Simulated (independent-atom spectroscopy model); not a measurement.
Calculated for a thin film: kinematic factor at the mean atomic weight, Rutherford cross section in the laboratory frame with L'Ecuyer screening, area = atoms × cross section. Energy loss, isotope splitting and nuclear resonances are left out, resolution is ideal, and atoms about as light as the ion give no peak. Conditions: 2 MeV ⁴He ions, scattering angle 120°.

Problem. Every element of the compound shows at least one peak. Which elements are present, and in what ratio?

```csv
energy (keV),relative intensity
1655,100.0
1704,64.8
1744,42.9
```

In this model the signal per atom, relative to the largest, is 0.582 for the peak at 1655, 0.754 for the peak at 1704, 1.00 for the peak at 1744.

Solution. SrCu₄As₂. Assignments: 1655 Cu, 1704 As, 1744 Sr. Intensity over signal per atom gives Cu 100.0/0.582 ≈ 170, As 64.8/0.754 ≈ 86, Sr 42.9/1.00 ≈ 43, in the ratio 4 : 2 : 1.
